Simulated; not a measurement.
## BiPt: stiffness from a series of strains

```yaml
crystal:
  lattice:
    - [4.31500, 0.00000, 0.00000]
    - [-2.15750, 3.73690, 0.00000]
    - [0.00000, 0.00000, 5.49000]
  atoms:
    - { symbol: Bi, position: [0.33333, 0.66667, 0.25000] }
    - { symbol: Bi, position: [0.66667, 0.33333, 0.75000] }
    - { symbol: Pt, position: [0.00000, 0.00000, 0.00000] }
    - { symbol: Pt, position: [0.00000, 0.00000, 0.50000] }
```

Atoms are numbered in the order listed.

The cell is COD entry 9008911, as deposited and not checked against the literature; nothing was relaxed.

Spin–orbit coupling is left out, though it moves levels of the heavy atoms by tenths of an eV or more.

Method: DFT, LDA, all-electron LAPW, scalar-relativistic.

Settings: a Γ-centred 9×9×6 k mesh, Fermi–Dirac smearing of 0.05 eV, basis error target 0.5 meV/atom, no spin polarisation.

The strain is applied along the Cartesian axes of the cell as listed (the other components stay zero). Fractional coordinates are held (clamped ions).

σ is the change of stress from the unstrained cell, whose pressure is -0.19 GPa (positive in compression); in σ tension is positive, so slopes are stress–strain coefficients at that pressure. In a metal the k mesh adds noise.

Only quantities that a quadratic follows smoothly over the whole series are listed; rougher ones are left out.

| εxx = εyy | σzz (GPa) | σxx (GPa) |
| --- | --- | --- |
| -0.0200 | -4.59 | -6.20 |
| 0.0000 | 0.00 | 0.00 |
| 0.0100 | 1.85 | 2.65 |
| 0.0200 | 3.45 | 5.04 |

Problem. Fit the series and read off the stiffness at zero strain.

Solution. Least-squares fits y = p0 + p1 x + p2 x² to the rows give σzz (GPa): p1 = 201, p2 = -1400; σxx (GPa): p1 = 281, p2 = -1400. So C13 + C23 = 201 GPa and C11 + C12 = 281 GPa, for these axes.

Problem. One run, at εxx = εyy = -0.0100, is withheld. Predict its row.

Solution. The fits give -2.16, -2.96; the run gave -2.14, -2.94.

Run times: 5 timed runs behind this (inputs of 4 atoms) took 80 s to 4.7 min of wall time each (median 83 s), on one thread of Arm Neoverse V2 or Intel Xeon 6975P-C (Granite Rapids). Launch command: `dft run input.yaml --threads 1 --pin off --max-ram 4096MiB --backend cpu --events-out ev --progress --plain --runs-dir out`. The hosts were shared with other jobs. The program was a development build.
